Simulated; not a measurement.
TiGeN4Si:
```yaml
crystal:
  lattice:
    - [2.98374, 0.00000, 0.00000]
    - [-1.49187, 2.58400, 0.00000]
    - [0.00000, 0.00000, 40.00000]
  atoms:
    - { symbol: N, position: [0.66667, 0.33333, 0.41406] }
    - { symbol: Si, position: [0.00000, 0.00000, 0.42593] }
    - { symbol: N, position: [0.00000, 0.00000, 0.46940] }
    - { symbol: Ti, position: [0.33333, 0.66667, 0.49709] }
    - { symbol: N, position: [0.66667, 0.33333, 0.52440] }
    - { symbol: Ge, position: [0.66667, 0.33333, 0.57064] }
    - { symbol: N, position: [0.00000, 0.00000, 0.58594] }
```
The layer is periodic in x and y and isolated along z.

Relaxed with r²SCAN+D4.

Q: All from DFT-r²SCAN+D4 with PAW potentials, unless another level is named. Give the ionisation potential (Kohn–Sham).

A: 6.42 from the upper, 6.24 eV from the lower vacuum level.

Q: What about the electron affinity (Kohn–Sham)?

A: 5.37 from the upper, 5.19 eV from the lower vacuum level.

Q: Give the valence-band maximum.

A: at Γ.

Q: Give the conduction-band minimum.

A: at M.

Space group P3m1 (Janus MA2Z4-type). The layer was typed in or built on a layer type; whether it exists free-standing was not checked. Symmetry was held in the r²SCAN+D4 relaxation; its stability against distortions is not shown here. No spin polarisation was allowed. Scalar-relativistic: spin–orbit coupling is off unless named, which matters more the heavier the elements.

Potentials: the later of the program's two PAW sets.

Edges and masses are those of Kohn–Sham bands, whose gap is no quasiparticle gap.
